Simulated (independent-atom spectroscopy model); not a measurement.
# X-ray reflectivity of Hf / GaAs / Cu / GaP / Al₂O₃

Simulated: specular X-ray reflectivity by Parratt recursion with Névot-Croce roughness and Henke factors; no beam divergence or background; θ is the grazing angle of incidence, not 2θ. Photon energy 8047.8 eV; layers from the top.

```
layer  density (g/cm³)  thickness (nm)  roughness of its top (nm)
   Hf            12.25            8.61                       0.86
 GaAs             4.77            4.78                       0.85
   Cu             8.07            1.73                       0.12
  GaP             3.75            11.7                       0.58
Al₂O₃             3.95       substrate                       0.31
```

| θ (°) | log₁₀ R |
| --- | --- |
| 0.09 | -0.02 |
| 0.13 | -0.02 |
| 0.17 | -0.03 |
| 0.21 | -0.04 |
| 0.25 | -0.05 |
| 0.29 | -0.08 |
| 0.33 | -0.11 |
| 0.37 | -0.19 |
| 0.41 | -0.34 |
| 0.45 | -0.48 |
| 0.49 | -0.64 |
| 0.53 | -0.84 |
| 0.57 | -1.11 |
| 0.61 | -1.54 |
| 0.65 | -2.55 |
| 0.69 | -2.77 |
| 0.73 | -2.05 |
| 0.77 | -1.92 |
| 0.81 | -1.99 |
| 0.85 | -2.17 |
| 0.89 | -2.50 |
| 0.93 | -3.16 |
| 0.97 | -3.55 |
| 1.01 | -3.01 |
| 1.05 | -2.87 |
| 1.09 | -3.00 |
| 1.13 | -3.35 |
| 1.17 | -4.01 |
| 1.21 | -4.52 |
| 1.25 | -3.71 |
| 1.29 | -3.32 |
| 1.33 | -3.17 |
| 1.37 | -3.21 |
| 1.41 | -3.40 |
| 1.45 | -3.73 |
| 1.49 | -4.15 |
| 1.53 | -4.48 |
| 1.57 | -4.36 |
| 1.61 | -4.13 |
| 1.65 | -4.04 |

The reflectivity stays below one half from 0.41° on. Away from its ends the grid shows 4 minima deeper than 0.02 in log₁₀ R, and log₁₀ R is -4.0 at 1.65°.
